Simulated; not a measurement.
Relaxed-ion elastic tensor of ZnS (zinc blende, F-43m) in GPa (Voigt order), PBEsol in a plane-wave PAW code; density 4.21 g/cm³, 19.21 Å³ per atom.

```
 107  64.9  64.9   0.0   0.0   0.0
64.9   107  64.9   0.0   0.0   0.0
64.9  64.9   107   0.0   0.0   0.0
 0.0   0.0   0.0  48.5   0.0   0.0
 0.0   0.0   0.0   0.0  48.5   0.0
 0.0   0.0   0.0   0.0   0.0  48.5
```

Question: Is the crystal mechanically stable?

Answer: Yes: the smallest eigenvalue of C is 42.2 GPa.

Question: Work out the Voigt, Reuss and Hill averages.

Answer: K_V = 79.0, K_R = 79.0, K_H = 79.0; G_V = 37.5, G_R = 31.9, G_H = 34.7 GPa.

Question: Give Young's modulus, Poisson's ratio, Pugh's ratio and the universal anisotropy index.

Answer: E = 9KG/(3K + G) = 90.8 GPa; ν = 0.31; K/G = 2.27 (ductile by the Pugh limit of 1.75); A_U = 5G_V/G_R + K_V/K_R − 6 = 0.88.

Question: Estimate the sound speeds and the Debye temperature.

Answer: v_l = √((K + 4G/3)/ρ) = 5450 m/s, v_t = √(G/ρ) = 2870 m/s, mean 3210 m/s; Θ = (h/k)(3n/4πV)^(1/3) v_m = 357 K.

Question: Give the Zener ratio and Young's modulus along [100], [110] and [111].

Answer: A = 2C44/(C11 − C12) = 2.30; 1/E = S11 − 2(S11 − S12 − S44/2)Γ with Γ = 0, 1/4, 1/3 gives 58.1, 95.1, 121 GPa.

Question: Solve the Christoffel equation for the three sound speeds along [100], [110], [111].

Answer: Eigenvalues of C_ijkl n_j n_l equal ρv² (piezoelectric stiffening left out). In km/s, slowest first: [100] 3.39, 3.39, 5.04; [110] 2.24, 3.39, 5.65; [111] 2.68, 2.68, 5.84.

Symmetry was held in the PBEsol relaxation.

Potentials: the earlier of the program's two PAW sets. The files were generated under PBE; for other functionals the program regenerates the frozen cores, and for LDA and PBEsol the local potential too.
